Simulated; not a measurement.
In the unnamed program at the PBEsol level (PAW), antiferromagnetic solid O2, started from the rhombohedral β-O2 structure (R-3m), collapses to a dense monoclinic cell (C2/m) with nearly square layers, unlike those of real α-O2: a = 3.520 Å, b = 3.488 Å, c = 4.821 Å, β = 104.6°.

The Kohn–Sham gap is 1.24 eV (smallest direct gap 1.25 eV). The magnetic state found is antiferromagnetic.

Symmetry was held in the PBEsol relaxation, as lowered by the spin order. Spin order of the final state: antiferromagnetic, chosen from 5 collinear starts compared on coarse meshes (ties went to the first, and starts can fall back to one state), not a proven ground state. Textbook magnetic order: antiferromagnetic. The substance is a gas or liquid at ambient conditions; this cell is a model of its low-temperature antiferromagnetic solid, not the measured structure. The volume moved by -19 % from the start of the relaxation. No Hubbard U is applied. No dispersion correction is applied, but that doesn't explain the shrinkage, as missing attraction would make the cell too large. Semilocal functionals tend to overestimate the antiferromagnetic coupling between O2 molecules, which pulls them too close together.

Potentials: the later of the program's two PAW sets.
